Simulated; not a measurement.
NaSb3O8 — coordination and ¹²³Sb quadrupole coupling

Cell: a computed structure from the Materials Project (it need not be an observed phase), atoms as given.

Space group P2_1/c (No. 14); a = 5.6843, b = 4.7996, c = 10.5113 Å, β = 97.38°.

| site | Wyckoff | site symmetry | x | y | z |
| --- | --- | --- | --- | --- | --- |
| Na | 2a | -1 | 0.0000 | 0.5000 | 0.5000 |
| Sb3 | 2d | -1 | 0.5000 | 0.0000 | 0.5000 |
| Sb4 | 4e | 1 | 0.7588 | 0.5209 | 0.7499 |
| O9 | 4e | 1 | 0.7030 | 0.7078 | 0.5846 |
| O10 | 4e | 1 | 0.2342 | 0.8504 | 0.5799 |
| O11 | 4e | 1 | 0.5178 | 0.2227 | 0.6732 |
| O12 | 4e | 1 | 0.0016 | 0.2943 | 0.6855 |

One atom of each set is listed.

All values are calculated (DFT, r2SCAN, plane waves and PAW, scalar-relativistic, 500 eV cutoff, Γ-centred 4×5×3 k-points, Fermi–Dirac smearing 0.02 eV), not measured.

Q(¹²³Sb) = -692.0 mb.

Problem. Order the Sb environments from the weakest to the strongest quadrupole coupling.
A. Sb4: 6 O at 1.95–2.10 Å, 1 Sb at 3.17 Å; also 2 Na at 3.12–3.63 Å, 2 Sb at 3.64 Å
B. Sb3: 6 O at 1.96–2.10 Å, 2 Sb at 3.17 Å

Solution. A (137 MHz, η = 0.25), B (356 MHz, η = 0.42).

Like point charges on the first shell alone (each adding as 1/d³) would give the same order.

Without spin–orbit coupling (the program notes it for Sb) the gradients can shift by some per cent, and by up to a factor of two, as the program warns. With these PAW files V_zz is typically within 2 to 3 % of all-electron values, but misses above 10 % occur on Sb.

The run behind this (24 atoms in its input) took 2.4 min of wall time on one thread of Arm Neoverse V2. Command: `dft run input.yaml --threads 1 --pin off --max-ram 2560MiB --backend cpu --events-out ev --progress --plain --runs-dir out`. The host was shared with other jobs. The program was a development build.
